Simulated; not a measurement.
# WN, first-principles data

WN:
```xyz
2
Lattice="2.8405 0.0000 0.0000 -1.4203 2.4599 0.0000 0.0000 0.0000 2.8789" Properties=species:S:1:pos:R:3 pbc="T T T"
N      0.0000     0.0000     0.0000
W      0.0000     1.6400     1.4395
```

Space group P-6m2 (No. 187); conventional cell a = 2.8405 Å, b = 2.8405 Å, c = 2.8789 Å, α = 90.00°, β = 90.00°, γ = 120.00°.

Method: DFT-PBEsol with PAW potentials. The cell and atoms are relaxed at this level. Other levels are named where they apply.

Cell and energy:

| Item | Result |
|---|---|
| Volume per atom | 10.06 Å³ |
| Density | 16.33 g/cm³ |
| Formation energy from the elements (no fitted shifts) | -26 kJ/mol-atom |

Electronic structure:

| Item | Value |
|---|---|
| Electronic character | metallic (no gap) |
| Density of states at the Fermi level | 0.50 states/eV per atom (mean over ±0.08 eV) |
| Gap with spin–orbit coupling | none (metallic) |

Mechanics:

| Quantity | Result |
|---|---|
| Bulk modulus (Birch–Murnaghan fit) | 403 GPa |
| Pressure derivative B′ | 4.4 |
| Elastic constants (relaxed ions, GPa) | C11 = 684, C12 = 212, C13 = 282, C33 = 744, C44 = 124 |
| Mechanical stability | stable (all eigenvalues of C positive) |
| Hill bulk and shear moduli | 405 and 178 GPa |
| Young's modulus | 466 GPa |
| Poisson's ratio | 0.31 |
| Debye temperature from the elastic constants | 509 K |

Phonons:

| Property | Value |
|---|---|
| Highest zone-centre frequency | 479 cm⁻¹ |
| Zone-centre stability | no imaginary mode at Γ |

The workflow started from an entry of the Crystallography Open Database (COD), which files this formula under 2 space groups. Its standing as an ambient phase is unchecked. Symmetry was held in the PBEsol relaxation. The run is not spin-polarised. With an odd number of electrons in the cell and no spin polarisation, the count alone makes it a metal. As this level gives no gap, shear constants depend on the k-mesh and smearing (Fermi–Dirac, 0.1 eV here). As this level gives no gap, phonon frequencies hold no LO–TO term and depend on the k-mesh and smearing (Fermi–Dirac, 0.1 eV here). On the denser mesh and wider smearing of the elastic run this cell carries a stress of 0.3 GPa. The references are the lowest solids computed at this level, not always the standard phases (solids in place of the gases). Spin–orbit coupling is left out wherever it is not named.

Potentials: the earlier of the program's two PAW sets. The files were generated under PBE; for other functionals the program regenerates the frozen cores, and for LDA and PBEsol the local potential too.
